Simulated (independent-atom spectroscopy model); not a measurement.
**Photoelectron survey of Rb₂CdI₄**

Material: Rb₂CdI₄, density 3.944 g/cm³ (from a DFT-relaxed cell). Simulated without chemical shifts from Dirac-Slater cross sections, dipole angular factors and TPP-2M paths; analyser transmission is flat. The TPP-2M gap parameter is set to 0, which shortens the paths if the solid is an insulator. Listed are full shells bound by more than 14 eV, with kinetic energy above 150 eV and area above 1 % of the strongest (a doublet is listed only if both partners pass the cuts on binding and kinetic energy, and then whole if its stronger partner passes 1 %); Auger lines and the 2s levels of N, O and F are left out, and shallow levels are bands in real solids.

Conditions: photon energy 1486.7 eV, 60° between source and analyser.

```
binding energy (eV)  assignment  relative intensity
               15.3    Rb 4p3/2                 1.6
               16.3    Rb 4p1/2                0.85
               30.5       Rb 4s                 1.0
               48.9     I 4d5/2                18.6
               50.6     I 4d3/2                12.9
               63.9       Cd 4p                 4.4
              109.8       Cd 4s                 1.3
              112.0    Rb 3d5/2                 9.1
              113.0    Rb 3d3/2                 6.3
              123.0        I 4p                25.0
              186.0        I 4s                 7.0
              239.1    Rb 3p3/2                14.0
              248.7    Rb 3p1/2                 7.2
              326.7       Rb 3s                 6.0
              405.2    Cd 3d5/2                18.0
              411.9    Cd 3d3/2                12.4
              618.4    Cd 3p3/2                11.3
              619.3     I 3d5/2               100.0
              630.8     I 3d3/2                68.5
              652.6    Cd 3p1/2                 5.4
              772.0       Cd 3s                 3.6
              875.0     I 3p3/2                43.3
              931.0     I 3p1/2                19.2
             1072.0        I 3s                11.5
```
